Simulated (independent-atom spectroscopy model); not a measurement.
**Mg₂Ta₂Mn₂O₉: ion backscattering**

Material: Mg₂Ta₂Mn₂O₉, density 6.279 g/cm³ (from a DFT-relaxed cell). Simulated ion backscattering from a thin film (Rutherford cross sections with L'Ecuyer screening, mean atomic weights, no energy loss or resonances); ideal resolution, and atoms about as light as the ion give no peak.

Conditions: 1 MeV ⁴He ions, scattering angle 170°.

```
energy (keV)  assignment  relative intensity  kinematic factor  cross section (b/sr)
         362           O                 4.9            0.3625                 0.296
         517          Mg                 2.6            0.5170                 0.716
         748          Mn                11.9            0.7485                  3.23
         916          Ta               100.0            0.9159                  27.2
```

Question: How do the shares of the listed intensity compare with the atomic fractions?

Answer: Ta: 83.7 % of the intensity, 13.3 % of the atoms; Mn: 10.0 % of the intensity, 13.3 % of the atoms; O: 4.1 % of the intensity, 60.0 % of the atoms; Mg: 2.2 % of the intensity, 13.3 % of the atoms. The Rutherford cross section grows roughly as Z².
